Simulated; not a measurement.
Of these structures of BeS, which has the lowest energy by r2SCAN (plane waves to 500 eV, PAW, scalar-relativistic)?
(A) F-43m, cF8, zinc blende type
(B) Fm-3m, cF8, rock salt type
(C) P6₃mc, hP4, wurtzite type

A, F-43m, cF8, zinc blende type. It is the lowest of the structures calculated here; the others lie 8 meV/atom (P6₃mc, hP4, wurtzite type); 618 meV/atom (Fm-3m, cF8, rock salt type) higher.

Give its cell and sites.

Space group F-43m (No. 216); a = b = c = 4.8686 Å, α = β = γ = 90.00°

```json
[
 {"atom": "S", "site": "4c", "symmetry": "-43m", "x": "0.2500", "y": "0.2500", "z": "0.2500"},
 {"atom": "Be", "site": "4a", "symmetry": "-43m", "x": "0.0000", "y": "0.0000", "z": "0.0000"}
]
```

 Band gap: 3.59 eV, indirect (valence top at Γ, conduction bottom at X) (no spin-orbit coupling). Density 2.36 g/cm³.

2 runs with a doubtful electronic state, a coarser numerical grid, an end not at rest or a source that can't be used are left out. 8 generated cells of layers, chains or molecules, poorly bound without dispersion, are left out. Each run could gain symmetry but not lose that of its start, so entries can be saddle points. From databases, or of a type measured for this composition: F-43m, cF8, zinc blende type; the others are generated cells (placed on structure types, drawn at random, substituted or restacked) that were not matched to a known phase here. Energies are at zero temperature and pressure, without zero-point motion. Each cell has its own k-point mesh; energy differences are given only to the digits this allows. No spin polarisation in the result.
